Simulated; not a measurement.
Ge:
```
Ge
1.0
   -2.57305     2.57305     1.40968
    2.57305    -2.57305     1.40968
    2.57305     2.57305    -1.40968
Ge
2
Direct
  0.50000   0.50000   0.00000
  0.25000   0.75000   0.50000
```

Relaxed with r²SCAN.

Question: Decompose the optical modes at the zone centre into irreducible representations, and say which are infrared and Raman allowed.

Answer: Point group 4/mmm: Γ_opt = B1g + Eg. Infrared: none. Raman: B1g, Eg.

Question: Assign frequencies (DFPT, the unnamed program at the r²SCAN level (PAW)).

Answer: B1g 78, Eg 164 cm⁻¹.

Subscripts of B labels follow the axes of the standard setting.

Space group I4_1/amd (β-Sn type). This is a known high-pressure phase of the composition, computed here at zero pressure and temperature. Symmetry was held in the r²SCAN relaxation; of distortions, only those at the zone centre were tested. As this level gives no gap, phonon frequencies hold no LO–TO term and depend on the k-mesh and smearing (Fermi–Dirac, 0.1 eV here).

Potentials: the later of the program's two PAW sets.
